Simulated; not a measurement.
## How far is this AlC₅ from the hull?

Method: DFT PBE, scalar-relativistic, plane waves, PAW. All cells share a 420 eV cutoff and Γ-centred k meshes spaced at most about 0.3 Å⁻¹ (about 0.25 or finer for metals, 2π included). No spin polarisation.

Formation energies are uncorrected and refer to the elements' standard structures at the same level.

All energies are static (0 K, no zero-point motion). In AlC5 P-6m2 an odd number of electrons in the primitive cell allows no gap without spin; a larger cell or a magnetic state could open one. The reference form of C is held partly by dispersion forces, which this level lacks.

The competitors are the elements and 1 reference phase of this chemical system (from databases or known types: Al4C3), relaxed at the same level; other known phases may be missing.

The candidate was reached from: MgHg5 type (P-6m2).

```
CELL_PARAMETERS angstrom
2.56391 0.00000 0.00000
-1.28195 2.22041 0.00000
0.00000 0.00000 8.21973
ATOMIC_POSITIONS crystal
Al 0.66667 0.33333 0.50000
C 0.66667 0.33333 0.76114
C 0.00000 0.00000 0.00000
C 0.66667 0.33333 0.23886
C 0.00000 0.00000 0.17859
C 0.00000 0.00000 0.82141
```

The lowest competing mixture at this composition:

| phase | space group | source | share of atoms | ΔE_f (eV/atom) |
| --- | --- | --- | --- | --- |
| C | - | element | 0.7083 | -0.0002 |
| Al4C3 | R-3m (No. 166) | COD | 0.2917 | -0.089 |

The lowest database cell of C (-0.0002) lies slightly below the reference, hence the non-zero entry.

Task: What are the hull's energy here, the candidate's formation energy and its margin?

Result: The hull lies at -0.026 eV/atom, the weighted sum of the last column. The candidate has 0.900 eV/atom, which is 0.93 eV/atom above it. The candidate matches no cell in the subsets of the Crystallography Open Database and the Materials Project at hand. A phase this far over the hull is unlikely to be made. It holds C–C nets (shortest 1.47 Å).
